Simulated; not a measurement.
ZrO2:
```cif
data_O4Zr2
_chemical_formula_sum 'Zr2 O4'
_space_group_name_H-M_alt 'P 1'
_space_group_IT_number 1
_cell_length_a 3.58844
_cell_length_b 3.58844
_cell_length_c 5.20008
_cell_angle_alpha 90.000
_cell_angle_beta 90.000
_cell_angle_gamma 90.000
loop_
_space_group_symop_operation_xyz
  'x, y, z'
loop_
_atom_site_label
_atom_site_type_symbol
_atom_site_fract_x
_atom_site_fract_y
_atom_site_fract_z
_atom_site_occupancy
Zr1 Zr 0.00000 0.00000 0.00000 1
Zr2 Zr 0.50000 0.50000 0.50000 1
O1 O 0.00000 0.50000 0.19825 1
O2 O 0.00000 0.50000 0.69825 1
O3 O 0.50000 0.00000 0.30175 1
O4 O 0.50000 0.00000 0.80175 1
```

Relaxed with DFT-HSE06 with PAW potentials. Indices refer to the conventional cell of P4_2/nmc, a = 3.588 Å, b = 3.588 Å, c = 5.200 Å, α = 90.00°, β = 90.00°, γ = 90.00°.

Question: Simulate the powder diffraction pattern (Ag Kα, λ = 0.560885 Å; lines above 1 %) up to 2θ = 30°.

Answer: Simulated powder pattern, Ag Kα, λ = 0.560885 Å (kinematic, ideal powder, no thermal factors, no anomalous dispersion; the 30 strongest lines at most, above 1 %, up to 2θ = 30°):

| 2θ (°) | d (Å) | I/Imax (%) | hkl |
|---|---|---|---|
| 10.90 | 2.953 | 100 | (101) |
| 12.38 | 2.600 | 9.1 | (002) |
| 12.69 | 2.537 | 14 | (110) |
| 15.31 | 2.105 | 1.7 | (102) |
| 17.77 | 1.816 | 43 | (112) |
| 17.98 | 1.794 | 23 | (200) |
| 20.70 | 1.561 | 17 | (103) |
| 21.08 | 1.533 | 33 | (211) |
| 21.89 | 1.477 | 8.8 | (202) |
| 24.92 | 1.300 | 2.8 | (004) |
| 25.54 | 1.269 | 7.2 | (220) |
| 27.55 | 1.178 | 14 | (213) |
| 27.84 | 1.166 | 7.0 | (301) |
| 28.05 | 1.157 | 5.9 | (114) |
| 28.48 | 1.140 | 4.2 | (222) |
| 28.62 | 1.135 | 3.7 | (310) |

This is a known high-temperature phase of the composition, computed here at zero pressure and temperature. The HSE06 relaxation kept the symmetry of its start; its stability against distortions is not shown here. The run is not spin-polarised.

Potentials: the later of the program's two PAW sets.
